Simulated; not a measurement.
K₂O (anti-fluorite, Fm-3m) under volume change, plane-wave PAW LDA, scaled uniformly.

```csv
V (Å³/atom),E − E(relaxed) (meV/atom),P (GPa),gap on the k-mesh (eV)
17.925,22.4,4.42,2.35
18.516,9.3,2.69,2.23
19.107,2.2,1.22,2.12
19.698,0.0,-0.01,2.01
20.289,2.1,-1.06,1.91
20.880,7.7,-1.95,1.81
21.470,16.3,-2.71,1.73
```

What does a third-order Birch–Murnaghan fit give for V₀, B₀ and B′?

V₀ = 19.69 Å³/atom, B₀ = 38.0 GPa, B′ = 4.5.

How does the gap respond to pressure near equilibrium?

dE_g/d ln V ≈ -3.5 eV, so dE_g/dP = −(dE_g/d ln V)/B₀ ≈ 91 meV/GPa (for the gap sampled on this mesh).

The LDA relaxation kept the symmetry of its start; phonons on a q-mesh show no instability.

Potentials: the later of the program's two PAW sets.
